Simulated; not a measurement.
Input:

Input:
```yaml
crystal:
  lattice:
    - [3.1431926198, 0.0, 0.0]
    - [-1.5715963099, 2.7220846577, 0.0]
    - [0.0, 0.0, 10.058601228]
  atoms:
    - { symbol: Al, position: [0.6666666667, 0.3333333333, 0.999056764] }
    - { symbol: N, position: [0.6666666667, 0.3333333333, 0.194604271] }
    - { symbol: Al, position: [0.0, 0.0, 0.2453162968] }
    - { symbol: N, position: [0.0, 0.0, 0.4403918079] }
    - { symbol: Al, position: [0.6666666667, 0.3333333333, 0.4907198888] }
    - { symbol: N, position: [0.6666666667, 0.3333333333, 0.6876323435] }
    - { symbol: Si, position: [0.0, 0.0, 0.7622011271] }
    - { symbol: C, position: [0.0, 0.0, 0.9345805008] }
kpoints:
  mp_grid: { grid: [10, 10, 3] }
basis: { xc_grid: 2 }
hamiltonian:
  xc: pbe
  pseudopotentials: { paw: { folder: ./paw }, kind: paw }
scf:
  occupations: { method: gaussian, width: 0.01 }
relax:
  f_tol: 0.01
  max_steps: 60
  cell: { stress_tol: 0.03 }
output: { eigenvalues: true }
```

Output (shortened):

```
Pseudopotential: Al, paw, valence charge 3
Pseudopotential: N, paw, valence charge 5
Pseudopotential: Si, paw, valence charge 4
Pseudopotential: C, paw, valence charge 4
Functional definition: PBE
Crystal: 8 atoms, lattice volume = 86.062 Å³
Basis set: ecut = 420 eV, 1665 PW (Γ), exchange–correlation on 48×48×144 points (8 copies of the dense FFT grid, shifted against one another)
Bands: 24, of which v1, the nominal top of the filled ones, is band 16 counted from 1 (15 counted from 0)
Symmetry: 6 space group operations
Space group: P3m1 (ITA 156), of the structure as read, at distance tolerance 4.4e-5 Å
k-points: 36 of 300 (time reversal used)
SCF iter   1: F=—  HF=-3666.622923 eV  |F-HF|=—  |Δ(HF+E_count)|=         —  Δρ=1.40e-1  dr2=2.92e1  ethr=3.10e-3  ⟨swp⟩=6.4  Hψ=4746  notcnv=0
preconditioner: auto → none
SCF iter   2: F=—  HF=-3658.494754 eV  |F-HF|=—  |Δ(HF+E_count)|=    8.13e0  Δρ=4.29e-2  dr2=2.27e0  ethr=3.10e-3  ⟨swp⟩=4.1  Hψ=2259  notcnv=0  defer=116
SCF iter   3: F=—  HF=-3657.956090 eV  |F-HF|=—  |Δ(HF+E_count)|=   5.39e-1  Δρ=1.34e-2  dr2=1.37e-1  ethr=3.10e-3  ⟨swp⟩=4.0  Hψ=1884  notcnv=0  defer=115
SCF iter   4: F=—  HF=-3657.933090 eV  |F-HF|=—  |Δ(HF+E_count)|=   2.30e-2  Δρ=4.43e-3  dr2=1.51e-2  ethr=4.27e-4  ⟨swp⟩=3.9  Hψ=1841  notcnv=0  defer=116
SCF iter   5: F=—  HF=-3657.930516 eV  |F-HF|=—  |Δ(HF+E_count)|=   2.57e-3  Δρ=1.04e-3  dr2=6.96e-4  ethr=4.71e-5  ⟨swp⟩=2.4  Hψ=1404  notcnv=0  defer=116
SCF iter   6: F=—  HF=-3657.930542 eV  |F-HF|=—  |Δ(HF+E_count)|=   2.56e-5  Δρ=2.17e-4  dr2=1.18e-4  ethr=2.17e-6  ⟨swp⟩=2.0  Hψ=1358  notcnv=0  defer=116
SCF iter   7: F=—  HF=-3657.930525 eV  |F-HF|=—  |Δ(HF+E_count)|=   1.69e-5  Δρ=7.59e-5  dr2=3.78e-6  ethr=3.69e-7  ⟨swp⟩=2.1  Hψ=1064  notcnv=0  defer=116
SCF iter   8: F=—  HF=-3657.930563 eV  |F-HF|=—  |Δ(HF+E_count)|=   3.82e-5  Δρ=2.11e-5  dr2=2.28e-7  ethr=1.18e-8  ⟨swp⟩=2.1  Hψ=1308  notcnv=0  defer=116
SCF iter   9: F=-3657.930563 eV  HF=-3657.930563 eV  |F-HF|=1.53e-10  |Δ(HF+E_count)|=   1.24e-7  Δρ=3.99e-6  dr2=1.11e-8  ethr=3.13e-10  ⟨swp⟩=12.7  Hψ=5579  notcnv=0
SCF 1 converged in 9 iterations: F = -3657.930563 eV  dr2 = 1.11e-8
relax step   1: F+E_penalty+E_count = -3657.93056335 eV  Δ(F+E_penalty+E_count) = +0.000e0 eV  max|allowed force component| = 1.916e-3 eV/Å  Δτ_max = 0.0000 Å  P = +0.011 GPa  Ω = 86.062 Å³  (9 SCF iters, dr2 threshold 1.00e-7 eV, accepted)
Crystal: 8 atoms, lattice volume = 86.062 Å³
iter 1 solved again at ethr=5.68e-7 eV; its pass at ethr=3.10e-3 eV (dr2=1.82e-4 eV) is discarded
SCF iter   1: F=—  HF=-3657.930525 eV  |F-HF|=—  |Δ(HF+E_count)|=         —  Δρ=7.04e-6  dr2=3.69e-8  ethr=5.68e-7  ⟨swp⟩=3.4  Hψ=7652  notcnv=0
preconditioner: auto → none
SCF iter   2: F=—  HF=-3657.930563 eV  |F-HF|=—  |Δ(HF+E_count)|=   3.81e-5  Δρ=4.43e-6  dr2=1.81e-8  ethr=1.15e-10  ⟨swp⟩=3.1  Hψ=1855  notcnv=0
SCF iter   3: F=—  HF=-3657.930563 eV  |F-HF|=—  |Δ(HF+E_count)|=   1.30e-9  Δρ=2.80e-6  dr2=4.71e-9  ethr=5.65e-11  ⟨swp⟩=2.0  Hψ=1211  notcnv=0
SCF iter   4: F=—  HF=-3657.930563 eV  |F-HF|=—  |Δ(HF+E_count)|=   1.94e-9  Δρ=5.75e-7  dr2=5.15e-10  ethr=1.47e-11  ⟨swp⟩=2.7  Hψ=1410  notcnv=0
SCF iter   5: F=—  HF=-3657.930563 eV  |F-HF|=—  |Δ(HF+E_count)|=  2.18e-11  Δρ=4.67e-7  dr2=1.67e-10  ethr=1.61e-12  ⟨swp⟩=2.0  Hψ=1269  notcnv=0
SCF iter   6: F=—  HF=-3657.930563 eV  |F-HF|=—  |Δ(HF+E_count)|=  1.27e-11  Δρ=2.81e-7  dr2=5.85e-11  ethr=1.00e-12  ⟨swp⟩=1.0  Hψ=864  notcnv=0
SCF iter   7: F=-3657.930563 eV  HF=-3657.930563 eV  |F-HF|=9.09e-13  |Δ(HF+E_count)|=    0.00e0  Δρ=1.07e-7  dr2=6.90e-12  ethr=1.00e-12  ⟨swp⟩=5.4  Hψ=3184  notcnv=0
SCF 2 converged in 7 iterations: F = -3657.930563 eV  dr2 = 6.90e-12
relax step   2: F+E_penalty+E_count = -3657.93056336 eV  Δ(F+E_penalty+E_count) = -3.962e-9 eV  max|allowed force component| = 1.916e-3 eV/Å  Δτ_max = 0.0000 Å  P = +0.011 GPa  Ω = 86.062 Å³  stress off target by 1.26e-2 GPa  SCF on the basis re-selected at …
basis re-selected at this cell: Δ(F+E_penalty+E_count) = -3.962e-9 eV, ΔP =  0.000 GPa vs the last step
the relaxation is at rest under the 6 symmetry operations that the run kept from its start: a minimum is not shown …
SCF converged after 7 iterations
Free energy (F): -3657.930563 eV
Harris-Foulkes:  -3657.930563 eV  (|F-HF|=9.09e-13)
Internal energy: -3657.930563 eV  (E = F + TS)
E sigma→0 (E₀):  -3657.930563 eV
Fermi energy:    9.575488 eV
--- Per-component energies (eV) ---
  E_band       = 63.500539
  E_kinetic    = 598.278514
  E_local      = -750.799806  (includes V_loc(G=0)·N_el)
  E_nonlocal   = 178.346395
  E_hartree    = 272.963940
  E_xc         = -401.050025
  E_vxc        = -427.326864  (∫ρ·V_xc dr)
  E_paw        = -2404.495121  (= ΣΔE_a)
  E_vpaw       = -80.928246  (= ΣTr[D̂ρ^β])
  E_aug_tail   = 0.002655  (compensation charges beyond the density's cutoff)
  E_ewald      = -1151.177116
  E_smearing   =  0.000000  (= −TS)
  E_closure    = 0.000000  (closes the sum)
  Σ components = -3657.930563   (vs F -3657.930563, Δ=0.00e0)
  [band-id]    e_kinetic+e_local+e_nonlocal+2·e_hartree+e_vxc+e_vpaw+e_augmentation_tail = 63.500528   (vs E_band 63.500539, Δ=-1.15e-5)
--- Forces (eV/Å), atoms counted from 1 ---
  atom   1  Al     0.00000000     0.00000000     0.00187738
  atom   2  N      0.00000000     0.00000000     0.00058906
  atom   3  Al     0.00000000     0.00000000    -0.00103691
  atom   4  N      0.00000000     0.00000000     0.00068271
  atom   5  Al     0.00000000     0.00000000    -0.00035944
  atom   6  N      0.00000000     0.00000000     0.00056144
  atom   7  Si     0.00000000     0.00000000    -0.00039989
  atom   8  C      0.00000000     0.00000000    -0.00191665
  max |Σ_I F_I| component: 2.29e-6 eV/Å
--- Stress (GPa, compression-positive) ---
        0.010642       0.000000       0.000000
        0.000000       0.010642       0.000000
        0.000000       0.000000       0.012595
  P = ⅓ Tr σ = 0.0113 GPa (0.113 kbar)
--- Band table (eV; the first three rows and the last of 36) ---
  k-point 0: bands = ["-9.0698", "-7.5557", "-6.5105", "-3.3892", "0.8044", "3.6705", "3.9388", "4.8600", "4.8600", "6.0891", "6.0891", "6.6880", "6.6880", "7.2991", "9.3979", "9.3979", "9.7526", "12.1436", "13.4870", "14.8162", "14.8162", "15.4230", "16.4897", "17.0758"]
  k-point 1: bands = ["-9.0669", "-7.5800", "-6.4711", "-3.4437", "1.1758", "2.4794", "4.8601", "4.8601", "5.2539", "6.0879", "6.0879", "6.6660", "6.6893", "6.6893", "9.3979", "9.3979", "9.9742", "12.1776", "13.3564", "14.8110", "14.8110", "15.3564", "16.6516", "17.3449"]
  k-point 2: bands = ["-8.9454", "-7.4436", "-6.4163", "-3.2715", "0.9479", "3.4467", "3.8169", "4.5304", "4.7123", "5.6840", "5.9821", "6.2371", "6.6138", "7.2327", "8.7654", "9.2776", "10.3878", "12.5852", "13.7758", "14.2142", "15.1058", "15.5778", "16.3498", "16.8584"]
  k-point 35: bands = ["-7.0585", "-5.8595", "-5.3267", "-1.8574", "0.6181", "1.4052", "2.0532", "2.6410", "3.0834", "3.4181", "4.0607", "4.9286", "5.3744", "5.7095", "6.3066", "6.5986", "11.8456", "13.2173", "14.1270", "14.3980", "14.8546", "15.1133", "15.6914", "15.9744"]
--- Relaxed structure (1 steps of the walk, 1 accepted, 1 SCFs on fresh bases) ---
  F+E_penalty+E_count = -3657.93056336 eV   max|allowed force component| = 1.916e-3 eV/Å   (the final SCF, on the basis selected at the relaxed cell)
  cell:  # Å, volume = 86.0618 Å³
    - [3.1431926197800455, 0.0, 0.0]
    - [-1.5715963098900227, 2.7220846577172813, 0.0]
    - [0.0, 0.0, 10.058601228]
  atoms:
    - { symbol: Al, position: [0.6666666666666665, 0.33333333333333326, 0.9990567639999999] }
    - { symbol: N, position: [0.6666666666666665, 0.33333333333333326, 0.19460427099999997] }
    - { symbol: Al, position: [-2.775557561562891e-17, 0.0, 0.24531629679999997] }
    - { symbol: N, position: [-2.775557561562891e-17, 0.0, 0.4403918079] }
    - { symbol: Al, position: [0.6666666666666665, 0.33333333333333326, 0.49071988879999995] }
    - { symbol: N, position: [0.6666666666666665, 0.33333333333333326, 0.6876323434999999] }
    - { symbol: Si, position: [-2.775557561562891e-17, 0.0, 0.7622011270999999] }
    - { symbol: C, position: [-2.775557561562891e-17, 0.0, 0.9345805007999999] }
```

Cost: about 14 core-seconds (a rough figure) on shared cores.

The start of the workflow was typed in or built on a structure type; neither database checked (COD, Materials Project) lists it. Its standing as an ambient phase is unchecked. The cell was relaxed with PBE under the symmetry of its start; whether a distortion lowers the energy is not shown.

Potentials: the earlier of the program's two PAW sets.

The program is a plane-wave DFT code.
